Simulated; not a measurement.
BeSe (rock salt, space group No. 225) under volume change, DFT-HSE06 with PAW potentials, scaled uniformly.

```
V (Å³/atom)  E − E(relaxed) (meV/atom)     P (GPa)
-----------  -------------------------  ----------
13.309                            40.9       10.76
13.748                      (withheld)  (withheld)
14.187                             4.1        3.07
14.626                             0.0        0.00
15.064                             3.7       -2.65
15.503                      (withheld)  (withheld)
15.942                            30.5       -6.92
```

**Question.** Complete the blanks.

**Answer.** 
- 13.748, E − E(relaxed) (meV/atom): 17.2
- 13.748, P (GPa): 6.63
- 15.503, E − E(relaxed) (meV/atom): 14.2
- 15.503, P (GPa): -4.94

**Question.** What does a third-order Birch–Murnaghan fit give for V₀, B₀ and B′?

**Answer.** V₀ = 14.62 Å³/atom, B₀ = 95.0 GPa, B′ = 3.9.

Space group Fm-3m (rock salt). The cell is a constructed one: a structure type filled with these elements; neither database checked (COD, Materials Project) lists it. COD files the formula under space group No. 216, so this cell is another polymorph or a model. Its standing as an ambient phase is unchecked. Symmetry was held in the HSE06 relaxation; its stability against distortions is not shown here.

Potentials: the later of the program's two PAW sets.
